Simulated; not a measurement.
Given:

ZnO:
```cif
data_OZn
_chemical_formula_sum 'Zn1 O1'
_space_group_name_H-M_alt 'P 1'
_space_group_IT_number 1
_cell_length_a 3.01582
_cell_length_b 3.01582
_cell_length_c 3.01582
_cell_angle_alpha 60.000
_cell_angle_beta 60.000
_cell_angle_gamma 60.000
loop_
_space_group_symop_operation_xyz
  'x, y, z'
loop_
_atom_site_label
_atom_site_type_symbol
_atom_site_fract_x
_atom_site_fract_y
_atom_site_fract_z
_atom_site_occupancy
Zn1 Zn 0.50000 0.50000 0.50000 1
O1 O 0.00000 0.00000 0.00000 1
```

This is the PBEsol-relaxed structure.

Task: All from plane-wave PAW PBEsol, unless another level is named. Predict the Poisson's ratio.

Result: 0.34.

Task: What about the highest zone-centre frequency (without LO–TO term)?

Result: 234 cm⁻¹.

Task: Predict the elastic constants (relaxed ions, GPa).

Result: C11 = 256, C12 = 153, C44 = 85.0.

Space group Fm-3m (rock salt). This is a known high-pressure phase of the composition, computed here at zero pressure and temperature. The PBEsol relaxation kept the symmetry of its start; whether a distortion lowers the energy is not shown.

Potentials: the earlier of the program's two PAW sets. The files were generated under PBE; for other functionals the program regenerates the frozen cores, and for LDA and PBEsol the local potential too.
